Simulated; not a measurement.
Nb2NO2:
```xyz
5
Lattice="3.1193 0.0000 0.0000 -1.5597 2.7014 0.0000 0.0000 0.0000 35.0000" Properties=species:S:1:pos:R:3 pbc="T T F"
O      0.0000     1.8010    15.2440
Nb     1.5597     0.9005    16.3016
N      0.0000     0.0000    17.5000
Nb     0.0000     1.8010    18.6984
O      1.5597     0.9005    19.7560
```
The layer is periodic in x and y and isolated along z.

Relaxed with r²SCAN+D4.

Question: All from the unnamed program at the r²SCAN+D4 level (PAW), unless another level is named. Give the electronic character.

Answer: metallic.

Question: Predict the work function.

Answer: 5.64 eV.

Question: Next, the gap with spin–orbit coupling?

Answer: none.

Space group P-3m1 (M2XT2 MXene (fcc sites)-type). The layer was typed in or built on a layer type; whether it exists free-standing was not checked. The r²SCAN+D4 relaxation kept the symmetry of its start; whether a distortion lowers the energy is not shown. The workflow began spin-polarised and lost its moments. Scalar-relativistic: spin–orbit coupling is off unless named, which matters more the heavier the elements.

Potentials: the later of the program's two PAW sets.
